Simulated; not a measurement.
C in space group Pn-3m (No. 224; C on 24j) at seven volumes, the unnamed program at the r²SCAN level (PAW), atoms relaxed at each in a fixed cubic cell. One row is withheld.

```tsv
V (Å³/atom)	P (GPa)
8.453	29.17
8.732	18.07
9.010	?
9.289	0.02
9.568	-7.28
9.846	-13.63
10.125	-19.15
```

Fit the shown pressures and predict the withheld one.

P = (3/2)B₀(x^(7/2) − x^(5/2))[1 + (3/4)(B′ − 4)(x − 1)] with x = (V₀/V)^(2/3). Least squares on the six rows gives V₀ = 9.290 Å³/atom, B₀ = 260 GPa, B′ = 3.64. At V = 9.010, x = 1.0206 and P = 8.41 GPa. The run itself gave 8.42 GPa.

The start of the workflow was typed in or built on a structure type; neither database checked (COD, Materials Project) lists it. It is not the phase usual at ambient conditions (space group No. 194, 227). The cell was relaxed with r²SCAN under the symmetry of its start; its stability against distortions is not shown here.

Potentials: the later of the program's two PAW sets.
